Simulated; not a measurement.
**PaSn in the CuAu-type structure**

Method: PBEsol, scalar-relativistic; collinear spin; PAW, 420 eV, Γ-centred 10×10×8 mesh, 0.05 eV Gaussian smearing; PAW files: the program's generated set soft_2.

```
CELL_PARAMETERS angstrom
3.31132 0.00000 0.00000
0.00000 3.31132 0.00000
0.00000 0.00000 4.44776
ATOMIC_POSITIONS crystal
Pa 0.00000 0.00000 0.00000
Sn 0.50000 0.50000 0.50000
```

The cell came from substitution into a structure type; no database entry of this phase was matched, which doesn't show that none exists.

Magnetic state: ferromagnetic, site spin moments Pa 0.22 μB.

The cell above was scaled in volume, and shape and atoms were relaxed at each volume within its symmetry. Energies are counted from the cell above.

The cell is relaxed to zero pressure at this level.

| V (Å³/atom) | ΔE (meV/atom) | P (GPa) | largest moment (μB) |
| --- | --- | --- | --- |
| 23.41 | 12.5 | 4.2 | 0.11 |
| 23.90 | 3.1 | 2.0 | 0.17 |
| 24.38 | 0.0 | 0.1 | 0.22 |
| 24.87 | 2.4 | -1.7 | 0.28 |
| 25.36 | 10.0 | -3.3 | 0.30 |

**Question.** What do the points give for the equilibrium volume, the bulk modulus and its pressure derivative (third-order Birch–Murnaghan)?

**Answer.** V0 = 24.41 Å³/atom, B0 = 92 GPa, B0′ = 3.9.

B0·V0 = 91.8 GPa × 24.41 Å³ = 13.99 eV/atom sets the scale: near the minimum ΔE ≈ ½ B0 V0 x², with x = V/V0 − 1, and a pressure of 0.9 GPa squeezes the volume by about 1 %. At the ends of the curve: x = −4.1 % predicts 11.7 meV/atom and the run gives 12.5; x = +3.9 % predicts 10.6 meV/atom and the run gives 10.0. The curve is steeper than the parabola on the compressed side and flatter on the expanded side: the bulk modulus rises with pressure.

The moment grows with the volume: wider spacing narrows the bands, and exchange then polarises them more fully.

No spin–orbit coupling, a notable omission for heavy elements. The run wasn't fully tested for a lower electronic state. Site moments are of spin, integrated over atomic spheres. The run is a metal.

Time and hardware: 5 of the runs behind this (inputs of 2 atoms) took 6.6 to 16 s of wall time each (median 15 s), on 4 threads (processor not recorded). The program was a development build.
